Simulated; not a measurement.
Given:

MgZnS₂:
```
MgZnS2
1.0
    3.83778     0.00000     0.00000
    0.00000     3.83778     0.00000
    0.00000     0.00000     5.47942
Mg Zn S
1 1 2
Direct
  0.50000   0.50000   0.50000
  0.00000   0.00000   0.00000
  0.00000   0.50000   0.23509
  0.50000   0.00000   0.76491
```

This is the LDA-relaxed structure.

Problem. All from LDA (plane waves, PAW), unless another level is named. Predict the electronic dielectric constant ε∞ (DFPT).

Solution. 5.17 (xx = yy), 5.02 (zz).

Problem. Next, the Born charges (a third of the trace)?

Solution. Mg +1.91, Zn +1.89, S -1.90 e.

Problem. Predict the largest static χ(2) component.

Solution. 8.5 pm/V.

Problem. Next, the static dielectric constant ε0 (ions relaxed, cell fixed)?

Solution. 7.80 (xx = yy), 7.56 (zz).

Space group P-4m2. The first step of the workflow began from a Materials Project structure, measured or hypothetical; the Crystallography Open Database copy checked does not list it. With Mg and Zn taken as one species the cell has the higher symmetry F-43m, so it may be an ordered model of a mixed-site phase. Its standing as an ambient phase is unchecked. The LDA relaxation kept the symmetry of its start; phonons on a q-mesh show no instability.

Potentials: the later of the program's two PAW sets.
